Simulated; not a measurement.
An unnamed-code run. Input:

Unnamed-code input:
```yaml
crystal:
  lattice:
    - [0.0, 2.3660440775, 2.3660440775]
    - [2.3660440775, 0.0, 2.3660440775]
    - [2.3660440775, 2.3660440775, 0.0]
  atoms:
    - { symbol: B, position: [0.25, 0.25, 0.25] }
    - { symbol: As, position: [0.0, 0.0, 0.0] }
kpoints:
  mp_grid: { grid: [10, 10, 10] }
basis: { xc_grid: 2 }
hamiltonian:
  xc: lda
  pseudopotentials: { paw: { folder: ./paw }, kind: paw }
scf:
  occupations: { method: gaussian, width: 0.01 }
relax:
  f_tol: 0.002
  max_steps: 60
  cell: { stress_tol: 0.015 }
output: { eigenvalues: true }
```

Output (shortened):

```
Relaxation: its limit of steps is 60 (relax.max_steps)
Pseudopotentials: kind: paw
Pseudopotential: B, paw, valence charge 3
Pseudopotential: As, paw, valence charge 15
Functional definition: SPW92
Crystal: 2 atoms, lattice volume = 26.491 Å³
Basis set: ecut = 420 eV, 531 PW (Γ), exchange–correlation on 48×48×48 points (8 copies of the dense FFT grid, shifted against one another)
Bands: 13, of which v1, the nominal top of the filled ones, is band 9 counted from 1 (8 counted from 0)
Symmetry: 24 space group operations
Space group: F-43m (ITA 216), of the structure as read, at distance tolerance 3.0e-5 Å
k-points: 47 of 1000 (time reversal used)
PAW frozen core: B, regenerated for the run's functional, and the local potential with it
PAW frozen core: As, regenerated for the run's functional, and the local potential with it
Initial density: superposition of atomic densities (chi_scale 0.1, normalization cell, long waves kept (reshape's long-wave potential 0.00 eV rms))
Initial wavefunctions: pseudopotential atomic-orbital guess
Eigensolver: davidson
Functional: x = slater, c = lda
SCF iter   1: F=—  HF=-4924.240356 eV  |F-HF|=—  |Δ(HF+E_count)|=         —  Δρ=7.87e-2  dr2=2.11e0  ethr=3.10e-3  ⟨swp⟩=5.9  Hψ=3451  notcnv=0
all-band conjugate gradients solve this SCF's bands
preconditioner: auto → none
SCF iter   2: F=—  HF=-4923.582244 eV  |F-HF|=—  |Δ(HF+E_count)|=   6.58e-1  Δρ=2.53e-2  dr2=1.48e-1  ethr=3.10e-3  ⟨swp⟩=2.9  Hψ=1405  notcnv=0
SCF iter   3: F=—  HF=-4923.539738 eV  |F-HF|=—  |Δ(HF+E_count)|=   4.25e-2  Δρ=1.02e-2  dr2=1.87e-2  ethr=8.23e-4  ⟨swp⟩=2.1  Hψ=969  notcnv=0
SCF iter   4: F=—  HF=-4923.536051 eV  |F-HF|=—  |Δ(HF+E_count)|=   3.69e-3  Δρ=4.03e-3  dr2=3.27e-3  ethr=1.04e-4  ⟨swp⟩=2.5  Hψ=1204  notcnv=0
SCF iter   5: F=—  HF=-4923.534976 eV  |F-HF|=—  |Δ(HF+E_count)|=   1.07e-3  Δρ=9.24e-4  dr2=1.37e-4  ethr=1.81e-5  ⟨swp⟩=3.1  Hψ=1214  notcnv=0
SCF iter   6: F=—  HF=-4923.534959 eV  |F-HF|=—  |Δ(HF+E_count)|=   1.73e-5  Δρ=1.04e-4  dr2=1.41e-6  ethr=7.63e-7  ⟨swp⟩=2.8  Hψ=1210  notcnv=0
SCF iter   7: F=—  HF=-4923.534961 eV  |F-HF|=—  |Δ(HF+E_count)|=   1.53e-6  Δρ=6.06e-6  dr2=4.49e-9  ethr=5.56e-10  ⟨swp⟩=5.7  Hψ=2981  notcnv=0
SCF iter   8: F=-4923.534961 eV  HF=-4923.534961 eV  |F-HF|=2.00e-11  |Δ(HF+E_count)|=  5.25e-10  Δρ=3.37e-7  dr2=1.13e-11  ethr=2.49e-11  ⟨swp⟩=1.3  Hψ=1854  notcnv=0
SCF 1 converged in 8 iterations: F = -4923.534961 eV  dr2 = 1.13e-11
relax step   1: F+E_penalty+E_count = -4923.53496060 eV  Δ(F+E_penalty+E_count) = +0.000e0 eV  max|allowed force component| = 1.764e-16 eV/Å  Δτ_max = 0.0000 Å  P = -0.031 GPa  Ω = 26.491 Å³  (8 SCF iters, dr2 threshold 1.00e-7 eV, accepted)
density extrapolation: transplant  |δρ|_rms = 5.058e-2 e/Å³  SAD shift = 2.447e-4 e/Å³
Crystal: 2 atoms, lattice volume = 26.487 Å³
Initial density: handed on by an earlier stage of this run
Initial wavefunctions: those handed on with the density
iter 1 solved again at ethr=1.35e-9 eV; its pass at ethr=3.10e-3 eV (dr2=2.43e-7 eV) is discarded
SCF iter   1: F=—  HF=-4923.534964 eV  |F-HF|=—  |Δ(HF+E_count)|=         —  Δρ=2.49e-5  dr2=2.41e-7  ethr=1.35e-9  ⟨swp⟩=1.8  Hψ=3716  notcnv=0
preconditioner: auto → none
SCF iter   2: F=—  HF=-4923.534964 eV  |F-HF|=—  |Δ(HF+E_count)|=   7.95e-8  Δρ=5.72e-6  dr2=1.08e-8  ethr=1.34e-9  ⟨swp⟩=2.0  Hψ=757  notcnv=0
SCF iter   3: F=-4923.534964 eV  HF=-4923.534964 eV  |F-HF|=4.30e-10  |Δ(HF+E_count)|=   3.43e-9  Δρ=1.98e-6  dr2=1.14e-9  ethr=1.36e-11  ⟨swp⟩=4.2  Hψ=2045  notcnv=0
SCF 2 converged in 3 iterations: F = -4923.534964 eV  dr2 = 1.14e-9
relax step   2: F+E_penalty+E_count = -4923.53496353 eV  Δ(F+E_penalty+E_count) = -2.930e-6 eV  max|allowed force component| = 8.529e-17 eV/Å  Δτ_max = 0.0000 Å  P = -0.009 GPa  Ω = 26.487 Å³  energy of the carried Pulay correction = +2.428e-6 eV  (3 SCF iters, dr2 threshold 2.45e-9 eV, accepted)
Crystal: 2 atoms, lattice volume = 26.487 Å³
Initial wavefunctions: pseudopotential atomic-orbital guess (no wavefunctions were taken with the density)
iter 1 solved again at ethr=5.20e-8 eV; its pass at ethr=3.10e-3 eV (dr2=9.35e-6 eV) is discarded
SCF iter   1: F=—  HF=-4923.534964 eV  |F-HF|=—  |Δ(HF+E_count)|=         —  Δρ=1.93e-6  dr2=1.04e-9  ethr=5.20e-8  ⟨swp⟩=3.0  Hψ=5183  notcnv=0
preconditioner: auto → none
SCF iter   2: F=—  HF=-4923.534964 eV  |F-HF|=—  |Δ(HF+E_count)|=   4.10e-7  Δρ=8.78e-7  dr2=1.98e-10  ethr=5.79e-12  ⟨swp⟩=2.6  Hψ=1093  notcnv=0
SCF iter   3: F=—  HF=-4923.534964 eV  |F-HF|=—  |Δ(HF+E_count)|=  9.09e-12  Δρ=2.17e-7  dr2=1.36e-11  ethr=1.10e-12  ⟨swp⟩=2.2  Hψ=811  notcnv=0
SCF iter   4: F=-4923.534964 eV  HF=-4923.534964 eV  |F-HF|=9.09e-13  |Δ(HF+E_count)|=  5.46e-12  Δρ=5.81e-8  dr2=4.93e-13  ethr=1.00e-12  ⟨swp⟩=5.0  Hψ=2242  notcnv=0
SCF 3 converged in 4 iterations: F = -4923.534964 eV  dr2 = 4.93e-13
relax step   3: F+E_penalty+E_count = -4923.53496353 eV  Δ(F+E_penalty+E_count) = -1.637e-10 eV  max|allowed force component| = 5.262e-17 eV/Å  Δτ_max = 0.0000 Å  P = -0.009 GPa  Ω = 26.487 Å³  stress off target by 9.11e-3 GPa  SCF on the basis re-selected at this cell (its energy is not comparable with the rows above)  (4 SCF iters)
basis re-selected at this cell: Δ(F+E_penalty+E_count) = -1.637e-10 eV, ΔP =  0.000 GPa vs the last step
the relaxation is at rest under the 24 symmetry operations that the run kept from its start: a minimum is not shown …
SCF converged after 4 iterations
Stability not checked (too_few_readings)
Free energy (F): -4923.534964 eV
Harris-Foulkes:  -4923.534964 eV  (|F-HF|=9.09e-13)
Internal energy: -4923.534964 eV  (E = F + TS)
E sigma→0 (E₀):  -4923.534964 eV
Fermi energy:    11.412074 eV
--- Per-component energies (eV) ---
  E_band       = -217.371565
  E_kinetic    = 148.583825
  E_local      = -1936.563318  (includes V_loc(G=0)·N_el)
  E_nonlocal   = -380.006489
  E_hartree    = 1093.383563
  E_xc         = -103.481371
  E_vxc        = -113.370962  (∫ρ·V_xc dr)
  E_paw        = -2005.330455  (= ΣΔE_a)
  E_vpaw       = -122.781732  (= ΣTr[D̂ρ^β])
  E_aug_tail   = -0.000004  (compensation charges beyond the density's cutoff)
  E_ewald      = -1742.241777
  E_core_change = 2.121063  (= ΣΔE_core)
  E_smearing   =  0.000000  (= −TS)
  E_closure    = 0.000000  (closes the sum)
  Σ components = -4923.534964   (vs F -4923.534964, Δ=0.00e0)
  [band-id]    e_kinetic+e_local+e_nonlocal+2·e_hartree+e_vxc+e_vpaw+e_augmentation_tail = -217.371556   (vs E_band -217.371565, Δ=9.59e-6)
--- Forces (eV/Å), atoms counted from 1 ---
  atom   1  B      0.00000000     0.00000000     0.00000000
  atom   2  As     0.00000000     0.00000000     0.00000000
  max |Σ_I F_I| component: 1.35e-16 eV/Å
--- Stress (GPa, compression-positive) ---
       -0.009113       0.000000       0.000000
        0.000000      -0.009113       0.000000
        0.000000       0.000000      -0.009113
  P = ⅓ Tr σ = -0.0091 GPa (-0.091 kbar)
  The stress holds the Pulay correction. Without it, at fixed plane waves, as pw.x and ABINIT print it: P = -0.1064 GPa
  The stress includes an estimate of the error left by incomplete SCF convergence (largest component 0.0000 GPa).
--- Band table (eV; the first three rows and the last of 47) ---
  k-point 0: bands = ["-25.0938", "-25.0938", "-25.0938", "-25.0694", "-25.0694", "-4.7905", "10.8595", "10.8595", "10.8595", "14.1488", "14.1488", "14.1488", "15.8689"]
  k-point 1: bands = ["-25.0935", "-25.0930", "-25.0930", "-25.0694", "-25.0694", "-4.6228", "9.4524", "10.5486", "10.5486", "14.3373", "14.5570", "14.5570", "16.6841"]
  k-point 2: bands = ["-25.0926", "-25.0910", "-25.0910", "-25.0691", "-25.0691", "-4.1277", "7.0491", "9.9596", "9.9596", "14.1721", "15.2876", "15.2876", "18.2070"]
  k-point 46: bands = ["-25.0920", "-25.0838", "-25.0765", "-25.0729", "-25.0655", "-0.3748", "2.7406", "5.3280", "5.5856", "15.3734", "15.7188", "18.8363", "18.8389"]
  band table: 13 of 13 bands, residual norms ≤ 1.0e-3 eV
--- Relaxed structure (2 steps of the walk, 2 accepted, 1 SCFs on fresh bases) ---
  F+E_penalty+E_count = -4923.53496353 eV   max|allowed force component| = 5.262e-17 eV/Å   (the final SCF, on the basis selected at the relaxed cell)
to start a new deck from the relaxed geometry:
  cell:  # Å, volume = 26.4870 Å³
    - [0.0, 2.36592511773575, 2.36592511773575]
    - [2.36592511773575, 0.0, 2.36592511773575]
    - [2.36592511773575, 2.36592511773575, 0.0]
  atoms:
    - { symbol: B, position: [0.25, 0.25, 0.25] }
    - { symbol: As, position: [0.0, 0.0, 0.0] }
```

Cost: around 8 core-seconds (rough) on shared cores.

Symmetry was held in the LDA relaxation. Spin–orbit coupling is left out wherever it is not named.

Potentials: the earlier of the program's two PAW sets. The files were generated under PBE; for other functionals the program regenerates the frozen cores, and for LDA and PBEsol the local potential too.

The unnamed code is a plane-wave DFT program.
